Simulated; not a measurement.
Si:
```xyz
8
Lattice="-3.3300 3.3300 3.3300 3.3300 -3.3300 3.3300 3.3300 3.3300 -3.3300" Properties=species:S:1:pos:R:3 pbc="T T T"
Si     0.6749     0.6749     0.6749
Si    -0.6749     2.6551     0.6749
Si     0.6749    -0.6749     2.6551
Si     2.6551     0.6749    -0.6749
Si     2.6551     2.6551     2.6551
Si     0.6749     4.0049    -0.6749
Si    -0.6749     0.6749     4.0049
Si     4.0049    -0.6749     0.6749
```

Relaxed with PBE. Special points in fractions of this cell's reciprocal vectors: Γ (0.000, 0.000, 0.000); H (0.500, -0.500, 0.500); N (0.000, 0.000, 0.500); P (0.250, 0.250, 0.250).

Question: List the band energies nearest the Fermi level at these points for DFT-PBE with PAW potentials.

Answer: In eV from the Fermi level; about four levels below and three above (degenerate sets whole), none deeper than 8.9 eV; points with the same levels are listed once.

```json
[
 {"k": "Γ", "below": "-4.06 -4.06 -4.06 -1.48 -1.48 -0.89", "above": "1.64 1.64 1.64"},
 {"k": "H", "below": "-2.60 -2.60 -2.60 -0.60", "above": "0.12 0.12 0.12"},
 {"k": "N", "below": "-2.18 -2.18 -1.35 -1.35", "above": "0.38 0.38 1.98 1.98"},
 {"k": "P", "below": "-3.10 -3.10 -3.10 -3.10", "above": "2.21 2.21 2.21 2.21"}
]
```

Space group Ia-3. The workflow started from an entry of the Crystallography Open Database (COD), which files this formula under 3 space groups. It is not the phase usual at ambient conditions (space group No. 227). The PBE relaxation kept the symmetry of its start; its stability against distortions is not shown here.

Potentials: the later of the program's two PAW sets.
